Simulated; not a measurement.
A starting guess for ScS:

```yaml
crystal:
  lattice:
    - [0.00000, 2.58300, 2.58300]
    - [2.58300, 0.00000, 2.58300]
    - [2.58300, 2.58300, 0.00000]
  atoms:
    - { symbol: Sc, position: [0.50000, 0.50000, 0.50000] }
    - { symbol: S, position: [0.00000, 0.00000, 0.00000] }
```

### Question
What pressure does the unnamed program at the PBEsol level (PAW) find here?

### Answer
-1.1 GPa.

### Question
Cell and atoms are relaxed under the start's symmetry. What changes?

### Answer
The volume shrinks by 1.0 % and the energy changes by -1 meV/atom; space group Fm-3m. Structure at the end of this first relaxation, on a coarse k-mesh:
```yaml
crystal:
  lattice:
    - [0.00000, 2.57415, 2.57415]
    - [2.57415, 0.00000, 2.57415]
    - [2.57415, 2.57415, 0.00000]
  atoms:
    - { symbol: Sc, position: [0.50000, 0.50000, 0.50000] }
    - { symbol: S, position: [0.00000, 0.00000, 0.00000] }
```

The workflow started from an entry of the Crystallography Open Database (COD). Whether it is the stable phase at ambient conditions was not checked. The cell was relaxed with PBEsol under the symmetry of its start; its stability against distortions is not shown here. No spin polarisation was allowed.

Potentials: the later of the program's two PAW sets.
